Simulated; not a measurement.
HfC (rock salt), relaxed and computed with several functionals (plane waves, PAW).

| functional | a (Å) | ΔH_f (eV/atom) | B₀ by P(V) fit (GPa) |
|---|---|---|---|
| PBE | 4.651 | -0.92 | 233 |
| r²SCAN | 4.641 | -1.08 | 244 |
| PBEsol | 4.607 | -0.99 | 248 |
| LDA | 4.572 | -1.01 | 261 |

All cells were relaxed under the symmetry of their starts (and spin orders); stability against distortions was not tested throughout. Named crystals with no word on spin ran without spin polarisation. Scalar-relativistic: spin–orbit coupling is off unless named, which matters more the heavier the elements.

Potentials: the earlier of the program's two PAW sets. The files were generated under PBE; for other functionals the program regenerates the frozen cores, and for LDA and PBEsol the local potential too.

The program is a plane-wave DFT code.

Formation energies count from the lowest solids of the elements computed at the same level, not from gases.
